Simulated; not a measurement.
One stationary structure of TiB₂. Space group P6/mmm (No. 191), AFLOW prototype AB2_hP3_191_a_d (C32, as in AlB2). Method: r2SCAN (plane waves to 500 eV, PAW, scalar-relativistic).

```cif
data_B2Ti
_chemical_formula_sum 'Ti1 B2'
_space_group_name_H-M_alt 'P6/mmm'
_space_group_IT_number 191
_space_group_name_Hall '-P 6 2'
_cell_length_a 3.02486
_cell_length_b 3.02486
_cell_length_c 3.22393
_cell_angle_alpha 90.000
_cell_angle_beta 90.000
_cell_angle_gamma 120.000
loop_
_atom_site_label
_atom_site_type_symbol
_atom_site_symmetry_multiplicity
_atom_site_Wyckoff_symbol
_atom_site_fract_x
_atom_site_fract_y
_atom_site_fract_z
_atom_site_occupancy
Ti1 Ti 1 a 0.00000 0.00000 0.00000 1
B1 B 2 d 0.33333 0.66667 0.50000 1
```

* **Volume per atom**: 8.52 Å³
* **Density**: 4.52 g/cm³
* **Band gap**: zero (metallic)
* **Density of states at the Fermi level**: about 0.11 states/eV/atom (0.05 eV Fermi–Dirac broadening, 18×18×14 k-mesh)
* **Shortest distances**: B–B 1.75 Å; B–Ti 2.38 Å; Ti–Ti 3.02 Å
* **k-mesh**: 18×18×14

No spin polarisation in the result.

The run could not lose the symmetry of its start.

It was reached from a disturbed copy of a I4/mmm (No. 139) cell, against which it lies -1.24 eV/atom.

The first start was generated by placing the elements on the sites of a structure type. A measured structure of TiB2 has the same space group, P6/mmm (No. 191); the sites were not compared with it.
